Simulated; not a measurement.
With DFT-PBEsol with PAW potentials, P in the diamond structure (Fd-3m) relaxes to a = 5.381 Å. P has 4 nearest neighbours from 2.33 Å (tetrahedral).

Electronic character: metallic (no gap).

An equation-of-state fit gives a bulk modulus of 48.2 GPa. The relaxed-ion elastic constants in GPa are C11 = 0.2, C12 = 72.5, C44 = -64.2. The highest mode at Γ lies at 224 cm⁻¹.

The start of the workflow was typed in or built on a structure type; neither database checked (COD, Materials Project) lists it. It is not the phase usual at ambient conditions (space group No. 64). The cell was relaxed with PBEsol under the symmetry of its start. At this level the phase is mechanically unstable. As this level gives no gap, shear constants depend on the k-mesh and smearing (Fermi–Dirac, 0.1 eV here). As this level gives no gap, phonon frequencies hold no LO–TO term and depend on the k-mesh and smearing (Fermi–Dirac, 0.1 eV here).

Potentials: the earlier of the program's two PAW sets. The files were generated under PBE; for other functionals the program regenerates the frozen cores, and for LDA and PBEsol the local potential too.
